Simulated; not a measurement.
CsSnBr₃ (cubic perovskite)

```
CsSnBr3
1.0
    5.76450     0.00000     0.00000
    0.00000     5.76450     0.00000
    0.00000     0.00000     5.76450
Cs Sn Br
1 1 3
Direct
  0.00000   0.00000   0.00000
  0.50000   0.50000   0.50000
  0.00000   0.50000   0.50000
  0.50000   0.50000   0.00000
  0.50000   0.00000   0.50000
```

This relaxed cell (volume V₀) is scaled evenly in all directions, its shape held. Symmetry pins the atoms to their sites.

All values below come from PBEsol (plane waves to 420 eV, PAW, scalar-relativistic). k mesh 6×6×6 (Γ-centred), Fermi-Dirac smearing 0.05 eV. The energy includes the smearing's −TS. Compression counts positive. CsSnBr3 was placed on the cubic-perovskite prototype, the structure it is known to take around and above room temperature; on cooling its octahedra tilt, which this cell leaves out. CsSnBr3 was relaxed with its symmetry unable to fall. The zero of ΔE is the relaxed starting cell.

```json
[
 {"V (Å³/atom)": "36.012", "ΔE (meV/atom)": "10.6"},
 {"V (Å³/atom)": "36.395", "ΔE (meV/atom)": "withheld"},
 {"V (Å³/atom)": "36.778", "ΔE (meV/atom)": "4.5"},
 {"V (Å³/atom)": "37.161", "ΔE (meV/atom)": "2.5"},
 {"V (Å³/atom)": "37.544", "ΔE (meV/atom)": "1.1"},
 {"V (Å³/atom)": "37.927", "ΔE (meV/atom)": "0.3"},
 {"V (Å³/atom)": "38.310", "ΔE (meV/atom)": "0.0"},
 {"V (Å³/atom)": "38.693", "ΔE (meV/atom)": "0.3"},
 {"V (Å³/atom)": "39.076", "ΔE (meV/atom)": "1.0"},
 {"V (Å³/atom)": "39.459", "ΔE (meV/atom)": "2.2"},
 {"V (Å³/atom)": "39.843", "ΔE (meV/atom)": "3.9"},
 {"V (Å³/atom)": "40.226", "ΔE (meV/atom)": "6.1"},
 {"V (Å³/atom)": "40.609", "ΔE (meV/atom)": "8.6"}
]
```

Problem. Fit a third-order Birch-Murnaghan form (E₀, V₀, B₀, B₀′ free) to the given rows and predict ΔE at V = 36.395.

Solution. Least squares on the 12 given rows: ΔE = E₀ + (9V₀B₀/16)·y²·[2 + (B₀′ − 4)y], y = (V₀/V)^(2/3) − 1, with V₀ = 38.313 Å³/atom, B₀ = 22.11 GPa (160.2 GPa = 1 eV/Å³; the term in eV is multiplied by 1000), B₀′ = 4.08, E₀ = 0.00 meV/atom; root-mean-square residual 0.03 meV/atom. At 36.395 the fit gives 7.2 meV/atom; the calculation gives 7.2 meV/atom, the same to the digits shown. For the pressure the fit gives 1.26 GPa against the computed 1.26 GPa.

(A scan under strain: stresses follow from slopes of the energy per volume, elastic moduli from its curvatures.)
